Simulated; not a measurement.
ZrGe:
```
CELL_PARAMETERS angstrom
      7.10400     0.00000     0.00000
      0.00000     3.94648     0.00000
      0.00000     0.00000     5.42081
ATOMIC_POSITIONS crystal
  Zr 0.17806 0.25000 0.13312
  Zr 0.32194 0.75000 0.63312
  Zr 0.82194 0.75000 0.86688
  Zr 0.67806 0.25000 0.36688
  Ge 0.04744 0.25000 0.65438
  Ge 0.45256 0.75000 0.15438
  Ge 0.95256 0.75000 0.34562
  Ge 0.54744 0.25000 0.84562
```

Relaxed with PBE. Special points in fractions of this cell's reciprocal vectors: Γ (0.000, 0.000, 0.000); X (0.500, 0.000, 0.000); S (0.500, 0.500, 0.000); Y (0.000, 0.500, 0.000); Z (0.000, 0.000, 0.500); U (0.500, 0.000, 0.500); R (0.500, 0.500, 0.500); T (0.000, 0.500, 0.500).

Question: List the band energies nearest the Fermi level at these points for DFT-PBE with PAW potentials.

Answer: In eV from the Fermi level; about four levels below and three above (degenerate sets whole), none deeper than 8.9 eV; points with the same levels are listed once.

```tsv
k	below	above
Γ	-0.80 -0.75 -0.39 -0.32	0.57 0.60 0.70
X	-1.03 -1.03 -0.18 -0.18	0.25 0.25 0.80 0.80
S	-1.81 -1.81 -1.81 -1.81	2.30 2.30 2.30 2.30
Y	-1.78 -1.78 -1.53 -1.53	2.11 2.11 2.15 2.15
Z	-0.94 -0.94 -0.32 -0.32	0.88 0.88 0.88 0.88
U	-0.92 -0.92 -0.88 -0.88	0.56 0.56 1.07 1.07
R	-1.50 -1.50 -1.50 -1.50	1.72 1.72 1.72 1.72
T	-0.84 -0.84 -0.65 -0.65	0.05 0.05 0.85 0.85
```

Space group Pnma. A made-up cell: these elements were put on the sites of a structure type; the Crystallography Open Database copy checked does not list it. Whether it is the stable phase at ambient conditions was not checked. Symmetry was held in the PBE relaxation; its stability against distortions is not shown here. The run is not spin-polarised. The volume moved by -28 % from the start of the relaxation. Scalar-relativistic: spin–orbit coupling is off unless named, which matters more the heavier the elements.

Potentials: the later of the program's two PAW sets.
